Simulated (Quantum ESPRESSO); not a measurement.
Band energies of Cd2TeSe

```xyz
4
Lattice="4.4455 0.0000 0.0000 -2.2228 3.8499 0.0000 0.0000 0.0000 7.2684" Properties=species:S:1:pos:R:3 pbc="T T T"
Se     2.2228     1.2833     0.8829
Cd     2.2228     1.2833     3.5165
Cd     0.0000     0.0000     0.1084
Te     0.0000     0.0000     4.5633
```

PBE (stringent potentials; pw.x of Quantum ESPRESSO, ONCV potentials, scalar-relativistic); path ΓMKΓALHA,LM,KH; energies in eV from the valence-band maximum.

```
k (1/Å)  point  band 40  band 41  band 42  band 43  band 44  band 45  band 46  band 47
-------  -----  -------  -------  -------  -------  -------  -------  -------  -------
0.00         Γ    -1.18    -1.18    -0.33     0.00     0.00     0.27     2.00     4.97
0.23              -2.03    -1.39    -1.20    -0.47    -0.18     1.29     2.78     4.54
0.47              -3.08    -2.54    -1.82    -0.92    -0.55     2.21     2.98     4.57
0.70              -3.76    -2.93    -2.12    -1.48    -0.82     2.48     2.84     4.25
0.82         M    -3.90    -2.89    -2.16    -1.59    -0.86     2.49     2.82     4.19
1.05              -3.90    -2.93    -2.45    -1.71    -1.44     3.24     3.61     4.00
1.29         K    -4.03    -3.27    -2.25    -2.00    -1.89     3.53     3.96     4.36
1.50              -3.76    -2.92    -2.61    -1.66    -1.53     3.49     3.81     4.23
1.71              -3.15    -2.71    -2.18    -1.09    -0.94     2.69     3.78     4.44
2.02              -1.89    -1.40    -1.01    -0.44    -0.17     1.19     2.71     4.57
2.23         Γ    -1.18    -1.18    -0.33     0.00     0.00     0.27     2.00     4.97
2.45              -1.52    -1.12    -1.12    -0.08    -0.08     1.16     2.25     4.84
2.66         A    -2.91    -1.05    -1.05    -0.17    -0.17     1.54     2.54     4.83
2.76              -2.92    -1.17    -1.09    -0.37    -0.22     1.71     2.73     4.69
2.97              -3.07    -1.63    -1.35    -1.24    -0.54     2.47     3.23     4.18
3.17              -3.66    -1.81    -1.68    -1.54    -0.92     2.55     2.85     4.08
3.38              -4.29    -1.89    -1.79    -1.46    -1.16     2.25     2.57     4.03
3.48         L    -4.39    -1.92    -1.78    -1.44    -1.20     2.21     2.53     4.03
3.71              -4.33    -2.46    -2.02    -1.55    -1.24     2.67     3.01     4.41
3.95         H    -4.30    -2.87    -2.45    -1.54    -1.16     2.94     3.23     4.80
4.14              -4.20    -2.63    -2.18    -1.57    -1.23     2.95     3.20     4.71
4.42              -3.47    -1.84    -1.74    -1.44    -1.16     3.06     3.27     4.18
4.61              -3.03    -1.57    -1.35    -1.12    -0.55     2.44     3.35     4.26
4.80              -2.91    -1.15    -1.09    -0.34    -0.21     1.69     2.71     4.71
4.89         A    -2.91    -1.05    -1.05    -0.17    -0.17     1.54     2.54     4.83
4.89         L    -4.39    -1.92    -1.78    -1.44    -1.20     2.21     2.53     4.03
5.22              -3.97    -2.76    -2.14    -1.51    -0.90     2.41     2.76     4.32
5.32         M    -3.90    -2.89    -2.16    -1.59    -0.86     2.49     2.82     4.19
5.32         K    -4.03    -3.27    -2.25    -2.00    -1.89     3.53     3.96     4.36
5.50              -4.14    -3.17    -2.05    -2.01    -1.71     3.77     3.80     3.83
5.76         H    -4.30    -2.87    -2.45    -1.54    -1.16     2.94     3.23     4.80
```

The PBE gap is direct, 0.27 eV at Γ.

Without spin-orbit coupling, band edges of such heavy elements can be off by tenths of an eV. So small a PBE gap in heavy elements may be inverted, where one-shot corrections to single bands mislead.

Geometry relaxed with PBEsol.

The structure is a Materials Project entry; no match was found in the copy of COD used, and its stability was not checked.
